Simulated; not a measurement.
**ZrCl4 and its competing phases**

All numbers below come from an electronic-structure code, DFT PBE, scalar-relativistic, plane waves, PAW. All cells share a 420 eV cutoff and Γ-centred k meshes spaced about 0.3 Å⁻¹ or finer (0.25 for metals, 2π included). No spin polarisation.

The zero of energy is the elements' standard structures at the same level (Cl₂ as a molecule); no fitted shifts are applied.

These are static total energies at zero pressure. Weakly bound directions are ill-defined at this level, which has no dispersion term (I-43m, P2/c), and this can change margins and order among such cells.

The competitors are the elements and 4 reference phases of this chemical system (from databases or known types: ZrCl, ZrCl2, ZrCl3, ZrCl4), relaxed at the same level; other known phases may be missing.

The candidate was reached from: random cell.

```cif
data_structure
_symmetry_space_group_name_H-M 'I-43m'
_symmetry_Int_Tables_number 217
_cell_length_a 7.8620
_cell_length_b 7.8620
_cell_length_c 7.8620
_cell_angle_alpha 90.000
_cell_angle_beta 90.000
_cell_angle_gamma 90.000
_cell_volume 485.96
loop_
_atom_site_label
_atom_site_type_symbol
_atom_site_symmetry_multiplicity
_atom_site_Wyckoff_symbol
_atom_site_fract_x
_atom_site_fract_y
_atom_site_fract_z
_atom_site_occupancy
Zr1 Zr 2 a 0.00000 0.00000 0.00000 1
Cl1 Cl 8 c 0.32885 0.32885 0.32885 1
```

Question: Is it stable, and against what?

Answer: Not the lowest form: another structure of the same formula lies lower. Its formation energy is -1.814 eV/atom. The lowest competing phase at this composition is this:

| phase | space group | source | share of atoms | ΔE_f (eV/atom) |
| --- | --- | --- | --- | --- |
| ZrCl4 | P2/c (No. 13) | Materials Project | 1.0000 | -1.868 |

The candidate lies 54 meV/atom above this phase (53 meV/atom from unrounded values). The candidate matches no cell in the subsets of the Crystallography Open Database and the Materials Project at hand. It is metastable at best. Phonons aren't part of this comparison.
